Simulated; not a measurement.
# How much energy warms a nanoscale cell?

A comparison from first-principles data. The energy that a pulse needs to warm a small volume, and the thermal time constant, scale with heat capacity per volume.

The reference row is AlN. A cube of 50 nm edge is warmed by 50 K from 300 K, with the heat capacity held at its 300 K value. All rows have a gap.

Data:

Computed with a plane-wave PAW program. C_V, highest phonon, zero-point energy, vibrational entropy: PBE, harmonic phonons over the whole zone; volume per atom: PBE, relaxed cell. The D3 dispersion term is added in values of the rows SnO2 (CdI2 type).

Model: share of the Dulong–Petit value = C_V/24.94; C per volume = C_V/(0.6022 V); energy = C per volume × edge³ × ΔT, with 1 nm³ = 10⁻²¹ cm³.

| crystal | C_V at 300 K (J/(K·mol of atoms)) | V (Å³/atom) | highest phonon (cm⁻¹) | zero-point energy (meV/atom) | vibrational entropy at 300 K (J/(K·mol of atoms)) | share of 3R (%) | C per volume (J/(K·cm³)) | energy (fJ) |
|---|---|---|---|---|---|---|---|---|
| CuI (zinc blende) | 24.4 | 28.08 | 139 | 18 | 47.2 | 98 | 1.443 | 9.0 |
| SnO2 (CdI2 type) | 19.1 | 13.72 | 601 | 66 | 19.3 | 77 | 2.312 | 14 |
| AlN (wurtzite), reference | 15.5 | 10.65 | 882 | 95 | 10.7 | 62 | 2.417 | 15 |
| TiO2 (anatase) | 19.0 | 11.67 | 815 | 68 | 18.3 | 76 | 2.704 | 17 |
| 6H-ZnO | 20.5 | 12.32 | 522 | 55 | 23.4 | 82 | 2.763 | 17 |
| ZrO2 (P4₂/nmc) | 19.3 | 11.54 | 721 | 65 | 20.0 | 77 | 2.777 | 17 |
| LaAlO3 (R-3c) | 19.2 | 11.16 | 726 | 66 | 19.3 | 77 | 2.857 | 18 |
| MgO (rock salt) | 19.0 | 9.62 | 678 | 70 | 14.7 | 76 | 3.280 | 21 |

Started from generated or typed cells, with no claim that the phase is known: SnO2 (CdI2 type); 6H-ZnO. Run started from a generated or typed cell of the structure named: AlN. The MgO run started from a generated cinnabar-type cell, which relaxed to rock salt. Over 15 meV/atom above the lowest phase of their formula at hand: ZrO2 (27 meV/atom, r²SCAN). Known as high-temperature phases, here as static cells: ZrO2. Spin–orbit coupling is left out unless named.

Worked example:

Worked for SnO2 (CdI2 type):

1. share of 3R: 100 × 19.1/24.94 = 77 %
2. heat capacity per volume: 19.1/(0.6022 × 13.72) = 2.312 J/(K·cm³)
3. energy: 2.312 × 50³ × 50 × 10⁻⁶ = 14 fJ

Result:

Ranking by heat capacity per volume, lowest first: CuI (1.443 ± 0.078), SnO2 (CdI2 type) (2.312 ± 0.12) ≈ AlN (2.417 ± 0.13), TiO2 (2.704 ± 0.15) ≈ 6H-ZnO (2.763 ± 0.15) ≈ ZrO2 (2.777 ± 0.15) ≈ LaAlO3 (2.857 ± 0.15), MgO (3.280 ± 0.18). The ± follows from allowances picked for this note (C_V 2 %, volume per atom 4 %, 3 % for the model), carried to first order and added in quadrature; ≈ joins neighbours closer than their two ± added in quadrature. On this figure 1 of 7 candidates lies clearly below the reference, so it needs less energy for the same warming.

Share of 3R falls with zero-point energy in these rows (rank correlation −0.98 over 8 rows). The usual reason: stiff, high-frequency modes are frozen out at room temperature. Heat capacity per volume falls with volume per atom in these rows (rank correlation −0.74 over 8 rows). The usual reason: near the classical limit every atom holds 3k_B, so the number of atoms per volume decides.

Caveats:

Constant-volume harmonic values; C_P is higher, by little in stiff crystals and by several percent in soft ones. Where several phases of a formula are at hand, those over 0.1 eV/atom above the lowest were not drawn (by r²SCAN where it compared them, else by the largest value; a layered or molecular lowest phase counts only with a dispersion term); other phases could lie lower still. Rows were sampled with a lean to familiar crystals, related or not, whatever their agreement with measurement; tables with many equal figures were not kept. Limits of the draw: crystals with a gap; no unfamiliar magnets, and cubic perovskites only if shown or known to be stable. As a rule kept out of such tables: 4f compounds, open-shell compounds run without a Hubbard term, cells found unstable in the tests at hand, cells close to a higher symmetry, and runs set to a pressure or over 12 % in volume from the crystal's fullest run.
